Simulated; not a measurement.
## What settings do to one calculation: P started on a C site next to a C vacancy in zincblende SiC, 53 atoms, charge −2

unnamed code (PAW, plane waves), atoms fixed. The base input:

```yaml
crystal:
  lattice:
    - [0.000000, 6.535280, 6.535280]
    - [6.535280, 0.000000, 6.535280]
    - [6.535280, 6.535280, 0.000000]
  atoms:
    - { symbol: Si, position: [0.028065, 0.975467, 0.986120] }
    - { symbol: Si, position: [0.675356, 0.019411, 0.010679] }
    - { symbol: Si, position: [0.004729, 0.671342, 0.989092] }
    - { symbol: Si, position: [0.013541, 0.972022, 0.676510] }
    - { symbol: Si, position: [0.318463, 0.330905, 0.354655], spin: 0.125 }
    - { symbol: Si, position: [0.666156, 0.670747, 0.007541] }
    - { symbol: Si, position: [0.675448, 0.006796, 0.663281] }
    - { symbol: Si, position: [0.019415, 0.657963, 0.658760] }
    - { symbol: Si, position: [0.659960, 0.690625, 0.654360] }
    - { symbol: Si, position: [0.997867, 0.997819, 0.346425] }
    - { symbol: Si, position: [0.332963, 0.347564, 0.983400], spin: 0.125 }
    - { symbol: Si, position: [0.682552, 0.018804, 0.305608] }
    - { symbol: Si, position: [0.017350, 0.670379, 0.310902] }
    - { symbol: Si, position: [0.334933, 0.331674, 0.662990], spin: 0.125 }
    - { symbol: Si, position: [0.660624, 0.687559, 0.309166] }
    - { symbol: Si, position: [0.988980, 0.348158, 0.010398] }
    - { symbol: Si, position: [0.333586, 0.010424, 0.321161] }
    - { symbol: Si, position: [0.678957, 0.324128, 0.990283], spin: 0.125 }
    - { symbol: Si, position: [0.000017, 0.315199, 0.681402] }
    - { symbol: Si, position: [0.323603, 0.656579, 0.348099], spin: 0.125 }
    - { symbol: Si, position: [0.679718, 0.339622, 0.667527] }
    - { symbol: Si, position: [0.345032, 0.003673, 0.008375] }
    - { symbol: Si, position: [0.993299, 0.330385, 0.348168] }
    - { symbol: Si, position: [0.340627, 0.681519, 0.981371], spin: 0.125 }
    - { symbol: Si, position: [0.314706, 0.016126, 0.680877] }
    - { symbol: Si, position: [0.657233, 0.350939, 0.341593], spin: 0.125 }
    - { symbol: Si, position: [0.363747, 0.657865, 0.647508] }
    - { symbol: C, position: [0.067407, 0.092139, 0.105592] }
    - { symbol: C, position: [0.755502, 0.086595, 0.098325] }
    - { symbol: C, position: [0.082328, 0.755884, 0.079731] }
    - { symbol: C, position: [0.080104, 0.085741, 0.742308] }
    - { symbol: C, position: [0.756090, 0.745745, 0.087972] }
    - { symbol: C, position: [0.750751, 0.101686, 0.742699] }
    - { symbol: C, position: [0.090534, 0.769263, 0.736448] }
    - { symbol: C, position: [0.745535, 0.743815, 0.748809] }
    - { symbol: C, position: [0.091168, 0.086443, 0.415104] }
    - { symbol: C, position: [0.757155, 0.082864, 0.417877] }
    - { symbol: C, position: [0.077048, 0.765569, 0.419499] }
    - { symbol: C, position: [0.408974, 0.436729, 0.730072] }
    - { symbol: C, position: [0.747336, 0.747916, 0.403715] }
    - { symbol: C, position: [0.080475, 0.411454, 0.068494] }
    - { symbol: C, position: [0.413077, 0.078008, 0.424508] }
    - { symbol: C, position: [0.764957, 0.414724, 0.063773] }
    - { symbol: C, position: [0.070398, 0.423068, 0.766886] }
    - { symbol: C, position: [0.425794, 0.746808, 0.407383] }
    - { symbol: C, position: [0.739049, 0.434692, 0.749295] }
    - { symbol: C, position: [0.398273, 0.100039, 0.090487] }
    - { symbol: C, position: [0.100080, 0.439870, 0.387845] }
    - { symbol: C, position: [0.414402, 0.733736, 0.085427] }
    - { symbol: C, position: [0.430957, 0.073362, 0.749272] }
    - { symbol: C, position: [0.770513, 0.377781, 0.437335] }
    - { symbol: C, position: [0.407866, 0.756449, 0.735060] }
    - { symbol: P, position: [0.418841, 0.416468, 0.420236], spin: 0.125 }
  symmetry: { detect: false }
kpoints:
  mp_grid: { grid: [1, 1, 1], shift: [0.25, 0.25, 0.25] }
hamiltonian:
  xc: pbesol
total_charge: -2
magnetization:
  spin_polarized: true
scf:
  occupations: { method: fermi_dirac, width: 0.01 }
output:
  forces: true
  eigenvalues: true
  populations: true
  charged_corrections: { epsilon: 9.7 }
  eigenstates: { kpoints: [[0.25, 0.25, 0.25]], e_range: [-6.0, 6.0], localisation: true }
```

Command:

```sh
dft run in.yaml --threads 2 --pin off --max-ram 19000MiB --runs-dir r --events-out ev --progress --plain --backend cuda --devices 0, --max-vram 18GiB
```

It converged in 18 iterations and 5.9 s of wall time on one NVIDIA H100 with 2 processor threads, on a host shared with other runs; peak host memory 1.3 GiB; largest force component 9.56 eV/Å. The cutoff was the default, 420 eV. The base isn't a converged reference: it has few k points, and its atoms are unrelaxed, some of them close together. Each run below changes the keys shown and caps the iterations.

```tsv
run	changed	ending	iterations	free energy less the base (meV per atom)	rms change of forces (eV/Å)	change of pressure (GPa)	wall time (s, shared host)
1	accuracy high, xc_grid 3 (2 is the default), max_iter 50	converged	18	0.0	0.000	–	4.6 GPU
2	mixing algorithm linear, dr2_threshold 0.0001, max_iter 80, k points the Γ point alone	refused	–	–	–	–	–
3	accuracy low, xc_grid 2 (2 is the default), max_iter 14	not converged	–	–	–	–	–
4	ecutwfc 300 eV, max_iter 80	converged	19	75.4	0.062	–	4.3 GPU
5	ecutwfc 120 eV, occupations fixed, dispersion rvv10, max_iter 80	refused	–	–	–	–	–
6	dispersion d3bj, max_iter 60	converged	18	other zero	0.020	–	4.9 GPU
7	dispersion d3bj, max_iter 50	converged	18	other zero	0.020	–	4.4 GPU
8	dr2_threshold 0.0001, occupations fixed, max_iter 50	refused	–	–	–	–	–
9	xc_grid 2 (2 is the default), max_iter 9, dr2_threshold 1e-05	not converged	–	–	–	–	–
10	accuracy high, ecutwfc 180 eV, max_iter 90	converged	18	1253.4	0.322	–	4.9 GPU
```

«Other zero»: another functional, charge or dispersion term moves the zero of energy, so the difference says nothing of accuracy.

Question: Which changes leave the result alone, and which of the same physical model moves the forces most?

Answer: The forces move by under 0.002 eV/Å in run 1. Run 10 (accuracy high, ecutwfc 180 eV, max_iter 90) moves them most among the runs with the same functional, charge and dispersion term, by 0.322 eV/Å.

Question: Why did some runs give no result?

Answer: - run 2: YAML parse error: error: line 71 column 24: unknown variant `linear`, expected one of auto, anderson, broyden, msr1
- run 3: did not converge after 14 iterations: dr2 = 2.09e-7 (threshold 1.00e-7), under the density mixer `msr1`, which `scf.mixing.algorithm: auto` chose by the deck's other keys (type `scf.mixing.algorithm: msr1` to keep it);
- run 5: inconsistent input (hamiltonian.dispersion, hamiltonian.xc): `dispersion: rvv10` has no transferable b for PBE exchange — Sabatini et al. (2013) fitted b=6.3 to rPW86, and the PBE refits of Peng & Perdew (2017) are task-dependent (b=6.6 S22 / b=10.0 layered). …
- run 8: inconsistent input (scf.occupations.method, magnetization): a σ = 0 step fill (method: fixed, or a smearing width below the step floor) cannot realise an odd electron count (215) without a locked total moment — the per-k integer fill puts the same N_el/2 …
- run 9: did not converge after 9 iterations: magnetization_residual = 3.65e-4 (threshold 1.00e-5), under the density mixer `msr1`, which `scf.mixing.algorithm: auto` chose by the deck's other keys (type `scf.mixing.algorithm: msr1` to keep it);
